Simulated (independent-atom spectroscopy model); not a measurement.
Model calculation of the refractive index n = 1 − δ + i β from Henke atomic scattering factors, independent atoms; the tables cover 30 eV to 30 keV.

The intended calculation: Tb₃B₇Mo, density 8.104 g/cm³, photon energy 22162.9 eV.

Question: This was typed. What does the program do?

```yaml
formula: TbB7Mo3
density: 8.104   # g/cm3
photon_energy: 22162.9   # eV
```

Answer: It runs and returns δ = 2.910e-06, β = 1.603e-07. The atom counts were typed in reverse order, TbB₇Mo₃ for Tb₃B₇Mo. The sound input gives δ = 2.852e-06 and β = 1.209e-07.
